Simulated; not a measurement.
**Heat capacity per volume for small, fast devices**

Candidates compared on computed values. The energy that a pulse needs to warm a small volume, and the thermal time constant, scale with heat capacity per volume.

The yardstick is α-quartz SiO2. A cube of 10 nm edge is warmed by 100 K from 300 K, with the heat capacity held at its 300 K value. All rows have a gap.

Computed with a plane-wave PAW program. C_V, highest phonon, zero-point energy, vibrational entropy: LDA, harmonic phonons over the whole zone; volume per atom: LDA, relaxed cell.

Definitions used: share of the Dulong–Petit value = C_V/24.94; C per volume = C_V/(0.6022 V); energy = C per volume × edge³ × ΔT, with 1 nm³ = 10⁻²¹ cm³.

```csv
crystal,C_V at 300 K (J/(K·mol of atoms)),V (Å³/atom),highest phonon (cm⁻¹),zero-point energy (meV/atom),vibrational entropy at 300 K (J/(K·mol of atoms)),share of 3R (%),C per volume (J/(K·cm³)),energy (fJ)
"Mg2ZnO3 (P-3m1, hP6)",19.3,9.11,684,67,16.7,77,3.518,0.35
sapphire (α-Al2O3),15.8,8.32,898,93,10.3,63,3.154,0.32
La2O3 (P-3m1),21.4,15.54,563,49,25.5,86,2.287,0.23
"MgZn2O3 (P-3m1, hP6)",20.3,9.23,646,58,20.1,81,3.652,0.37
"α-quartz SiO2, reference",14.9,12.23,1233,104,14.3,60,2.023,0.20
polar orthorhombic HfO2 (Pca2₁),18.8,10.73,792,69,18.6,75,2.909,0.29
ZrO2 (P4₂/nmc),18.7,10.78,728,70,17.8,75,2.881,0.29
```

Runs started from generated or typed cells of the structure named: sapphire; La2O3; ZrO2. No claim is made that these are known or stable phases: Mg2ZnO3 (P-3m1, hP6); MgZn2O3 (P-3m1, hP6). Over 15 meV/atom above the lowest phase of their formula at hand: polar orthorhombic HfO2 (21 meV/atom, r²SCAN), ZrO2 (27 meV/atom, r²SCAN). Known as high-temperature phases, here as static cells: ZrO2. Spin–orbit coupling is left out unless named.

The steps for ZrO2:

1. share of 3R: 100 × 18.7/24.94 = 75 %
2. heat capacity per volume: 18.7/(0.6022 × 10.78) = 2.881 J/(K·cm³)
3. energy: 2.881 × 10³ × 100 × 10⁻⁶ = 0.29 fJ

In order of heat capacity per volume, lowest first: α-quartz SiO2 (2.023 ± 0.11), La2O3 (2.287 ± 0.12), ZrO2 (2.881 ± 0.16) ≈ polar orthorhombic HfO2 (2.909 ± 0.16), sapphire (3.154 ± 0.17), Mg2ZnO3 (P-3m1, hP6) (3.518 ± 0.19) ≈ MgZn2O3 (P-3m1, hP6) (3.652 ± 0.20). The ± follows from allowances picked for this note (C_V 2 %, volume per atom 4 %, 3 % for the model), carried to first order and added in quadrature; ≈ joins neighbours closer than their two ± added in quadrature. At the edge of that rule, so that a last digit could turn the call: sapphire and polar orthorhombic HfO2. On this figure 0 of 6 candidates do clearly better than the reference.

Share of 3R falls with zero-point energy in these rows (rank correlation −0.99 over 7 rows). The usual reason: stiff, high-frequency modes are frozen out at room temperature. Heat capacity per volume falls with volume per atom in these rows (rank correlation −0.82 over 7 rows). The usual reason: near the classical limit every atom holds 3k_B, so the number of atoms per volume decides.

Constant-volume harmonic values; C_P is higher, by little in stiff crystals and by several percent in soft ones. Where several phases of a formula are at hand, those over 0.1 eV/atom above the lowest were not drawn (by r²SCAN where it compared them, else by the largest value; a layered or molecular lowest phase counts only with a dispersion term); other phases could lie lower still. The rows are a sample and no shortlist: familiar crystals first, some related and some not, whatever their agreement with measurement; tables with many equal figures were not kept. Limits of the draw: crystals with a gap; no unfamiliar magnets, and cubic perovskites only if shown or known to be stable. As a rule kept out of such tables: 4f compounds, open-shell compounds run without a Hubbard term, cells found unstable in the tests at hand, cells close to a higher symmetry, and runs set to a pressure or over 12 % in volume from the crystal's fullest run.
